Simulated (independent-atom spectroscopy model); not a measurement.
# PrCuGe₂: electron backscattering and penetration

Material: PrCuGe₂, density 7.436 g/cm³ (from a DFT-relaxed cell). Monte Carlo simulation with 6000 electron tracks, free-atom Dirac elastic cross sections and the Joy-Luo stopping power; no straggling, secondaries or channelling.

Beam tilt 60° from the normal.

| beam (keV) | backscatter coefficient | mean exit energy / beam energy | depth holding 99 % of tracks (nm) | median deposition depth (nm) | radius holding 90 % of exits (nm) |
| --- | --- | --- | --- | --- | --- |
| 2 | 0.51 | 0.74 | 34 | 7.5 | 21 |
| 20 | 0.56 | 0.80 | 1200 | 300 | 670 |
| 25 | 0.57 | 0.80 | 1700 | 440 | 950 |

Run: 1.4 s of CPU time on 1 thread of Intel(R) Xeon(R) Processor @ 2.60GHz (shared host), peak memory 0.87 GiB.
